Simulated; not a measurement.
W$_{2}$CS$_{2}$:
```xyz
5
Lattice="3.0950 0.0000 0.0000 -1.5475 2.6803 0.0000 0.0000 0.0000 38.0000" Properties=species:S:1:pos:R:3 pbc="T T F"
S      0.0000     1.7869    16.0679
W      1.5475     0.8934    17.6727
C      0.0000     0.0000    19.0388
W      0.0000     1.7869    20.2987
S      0.0000     0.0000    21.9321
```
The layer is periodic in x and y and isolated along z.

Relaxed with PBE. Special points in fractions of this cell's reciprocal vectors: Γ (0.000, 0.000, 0.000); M (0.500, 0.000, 0.000); K (0.333, 0.333, 0.000).

Task: List the band energies nearest the Fermi level at these points for the unnamed program at the PBE with spin–orbit coupling level (PAW).

Result: In eV from the Fermi level; about four levels below and three above (degenerate sets whole), none deeper than 8.9 eV; points with the same levels are listed once.

```tsv
k	below	above
Γ	-0.55 -0.55 -0.53 -0.53	1.25 1.25 1.39 1.39
M	-1.84 -1.84 -0.39 -0.39	1.97 1.97 2.19 2.19
K	-3.60 -3.52 -0.96 -0.57	0.45 0.54 0.64
```

Space group P3m1 (M2XT2 MXene (mixed sites)-type). The layer was typed in or built on a layer type; whether it exists free-standing was not checked. Symmetry was held in the PBE relaxation; its stability against distortions is not shown here. No spin polarisation was allowed.

Potentials: the later of the program's two PAW sets.
